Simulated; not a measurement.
**Formation energy of PaSb in the CsCl-type structure**

Method: PBEsol, scalar-relativistic; collinear spin; PAW, 420 eV, 8×8×8 k-mesh, Gaussian smearing of 0.05 eV; PAW files: the program's generated set soft_2.

This is a trial structure: such lanthanide and actinide compounds mostly take the rock-salt structure.

Symmetry: Pm-3m, No. 221, cubic system. Conventional cell: a = 3.665 Å, b = 3.665 Å, c = 3.665 Å, α = 90.00°, β = 90.00°, γ = 90.00°. Around Pa (site symmetry m-3m) lie 8 Sb at 3.17 Å. Sb (site symmetry m-3m) is surrounded by 8 Pa at 3.17 Å. (Shells end 15 % past the nearest neighbour.)

The elements were computed in their standard states with the same datasets, cutoff and functional (metals past bismuth relaxed, though not below 94.5 % of their measured volumes, the rest of the way estimated from pressure and bulk modulus). Total energies depend on the potentials used, so only differences within one code and one set of settings carry meaning.

Energy of the relaxed cell (2 atoms, smearing extrapolated to zero): -19875.891 eV. Elements, in eV/atom: Pa -13466.883, Sb -6408.086.

Q: What is the formation energy?

A: [-19875.891 − (1 × -13466.883 + 1 × -6408.086)] / 2 = -0.46 eV/atom, or -44 kJ per mole of atoms.

The value is for 0 K, without zero-point energy. A negative value shows stability against the elements alone, not against other compounds or structures.

Scalar-relativistic only: spin–orbit splittings of the heavy atoms' levels are missing. The starting moments died out; a magnetic state reached from other starts isn't excluded.

Time and hardware: 5 of the runs behind this (inputs of 2 atoms) took 5.8 to 11 s of wall time each (median 6.7 s), on 4 threads of Arm Neoverse N1. Launch command: `dft run input.yaml --threads 4 --pin off --max-ram 4096MiB --backend cpu --events-out ev --progress --plain --runs-dir out`. The hosts were shared with other jobs. The program was a development build.
